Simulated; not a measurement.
# MoS2 with arsenic replacing Mo: gradients before and after relaxing the atoms

Start: a supercell of MoS2 (space group P6_3/mmc) built from a COD entry, with all atoms left at the host's positions.

Space group P-6m2 (No. 187); a = 6.3380, c = 12.3240 Å, γ = 120.00°.

| site | Wyckoff | site symmetry | x | y | z |
| --- | --- | --- | --- | --- | --- |
| As | 1a | -6m2 | 0.0000 | 0.0000 | 0.0000 |
| Mo2 | 3j | mm2 | 0.0000 | 0.5000 | 0.0000 |
| Mo5 | 3k | mm2 | 0.1667 | 0.8333 | 0.5000 |
| Mo8 | 1f | -6m2 | 0.6667 | 0.3333 | 0.5000 |
| S9 | 2g | 3m. | 0.0000 | 0.0000 | 0.3730 |
| S10 | 6n | .m. | 0.0000 | 0.5000 | 0.3730 |
| S13 | 6n | .m. | 0.1667 | 0.8333 | 0.8730 |
| S16 | 2i | 3m. | 0.6667 | 0.3333 | 0.8730 |

One atom of each set is listed.

Computed with an electronic-structure code: DFT, PBE, plane waves and PAW, scalar-relativistic, 420 eV cutoff, Γ-centred 4×4×2 k-points, Fermi–Dirac smearing 0.01 eV, cell charge +1.

The largest force at the start is 0.61 eV/Å. Relaxing the ions at fixed cell moves them by 0.047 Å at most (atom 22, S) and 0.027 Å rms.

| site | moved (Å) | first shell before | first shell after | V_zz before (10²¹ V/m²) | η before |
| --- | --- | --- | --- | --- | --- |
| As | 0.000 | 6 S at 2.41 Å | 6 S at 2.44 Å | -4.14 | 0.00 |
| Mo2 | 0.031 | 6 S at 2.41 Å | 6 S at 2.38–2.42 Å | -10.35 | 0.26 |
| Mo5 | 0.000 | 6 S at 2.41 Å | 6 S at 2.40 Å | -6.63 | 0.01 |
| Mo8 | 0.000 | 6 S at 2.41 Å | 6 S at 2.40 Å | -6.44 | 0.00 |
| S9 | 0.011 | 3 Mo at 2.41 Å | 3 Mo at 2.40 Å | -4.76 | 0.00 |
| S10 | 0.008 | 3 Mo at 2.41 Å | 3 Mo at 2.40 Å | -4.58 | 0.01 |
| S13 | 0.047 | 2 Mo at 2.41 Å, 1 As at 2.41 Å | 2 Mo at 2.38 Å, 1 As at 2.44 Å | -4.06 | 0.77 |
| S16 | 0.020 | 3 Mo at 2.41 Å | 3 Mo at 2.42 Å | -6.02 | 0.00 |

(1) How do the gradients change?

## Answers

(1) 

| site | V_zz after | η after | change of V_zz |
| --- | --- | --- | --- |
| As | -4.17 | 0.00 | -0.03 |
| Mo2 | -11.19 | 0.14 | -0.84 |
| Mo5 | -6.91 | 0.01 | -0.28 |
| Mo8 | -6.65 | 0.00 | -0.21 |
| S9 | -4.97 | 0.00 | -0.21 |
| S10 | -4.73 | 0.01 | -0.15 |
| S13 | -3.95 | 0.91 | +0.11 |
| S16 | -6.49 | 0.00 | -0.47 |

The largest change of V_zz is on Mo2, from -10.35 to -11.19. In per cent, |V_zz| changes by +1 on As, +3 to +8 on Mo, -3 to +8 on S (all sites that start above 2).

The run isn't spin-polarised, and a state with spin may lie lower. The defect repeats with the cell of 24 atoms, so it feels its images: sites between two images don't show the values beside a lone defect, and zeros or small values of η there can come from the images' arrangement. Mo and S carry a gradient in the pure host already, so the values there aren't the defect's effect alone. A uniform background compensates the cell's charge. The defect cell has no gap above 0.1 eV on its mesh, so the values can hang on the smearing and the k-mesh. Without spin–orbit coupling (the program notes it for Mo) the gradients can shift by some per cent, and by up to a factor of two, as the program warns.
Before: The neighbours have not yet relaxed around the defect (largest force 0.61 eV/Å), so a real crystal will differ.
After: The relaxation keeps the site symmetry -6m2 of the start, so the impurity can't leave its site; a distortion that would localise the partly filled state isn't explored. The cell keeps the host's lattice, where the PBE pressure is 6 GPa (in a charged cell this depends on the convention for the mean potential).

Cost: of two timed runs behind this (inputs of 24 atoms), the shorter needed 37 s of wall time and the longer 73 s, on one thread of Intel Xeon 6975P-C (Granite Rapids). Launch command: `dft run input.yaml --threads 1 --pin off --max-ram 3072MiB --backend cpu --events-out ev --progress --plain --runs-dir out`. The machines were shared with other jobs. The program was a development build.
